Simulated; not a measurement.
Sc2F2N:
```
CELL_PARAMETERS angstrom
      3.17035     0.00000     0.00000
     -1.58518     2.74561     0.00000
      0.00000     0.00000    36.00000
ATOMIC_POSITIONS crystal
  F  0.33333 0.66667 0.43332
  Sc 0.66667 0.33333 0.46609
  N  0.00000 0.00000 0.50000
  Sc 0.33333 0.66667 0.53391
  F  0.66667 0.33333 0.56668
```
Free-standing layer in the xy plane with vacuum along z and no interaction between images.

In-plane strain on the r²SCAN+D4-relaxed layer, atoms relaxed; r²SCAN+D4 (plane waves, PAW). Strained cells keep their symmetry and size, so buckling under compression is not allowed; words on stability below refer to the unstrained layer.

| strain x / y (%) | ΔE (meV/atom) | tension xx (N/m) | tension yy (N/m) | thickness (Å) | work function (eV) |
|---|---|---|---|---|---|
| -4 / -4 | 42.0 | -10.45 | -10.45 | 4.95 | 3.86 |
| -2 / -2 | 10.1 | -4.84 | -4.84 | 4.87 | 3.68 |
| -1 / 0 | 1.0 | -1.85 | -0.44 | 4.82 | 3.56 |
| 0 / 0 | 0.0 | 0.01 | 0.01 | 4.80 | 3.52 |
| 1 / 0 | 1.0 | 1.78 | 0.43 | 4.78 | 3.49 |
| 2 / 2 | 9.4 | 4.18 | 4.18 | 4.73 | 3.39 |
| 4 / 4 | 36.3 | 7.74 | 7.74 | 4.66 | 3.28 |

Space group P-3m1 (M2XT2 MXene (fcc sites)-type). The layer was typed in or built on a layer type; whether it exists free-standing was not checked. Symmetry was held in the r²SCAN+D4 relaxation; its stability against distortions is not shown here. The workflow began spin-polarised and lost its moments.

Potentials: the later of the program's two PAW sets.
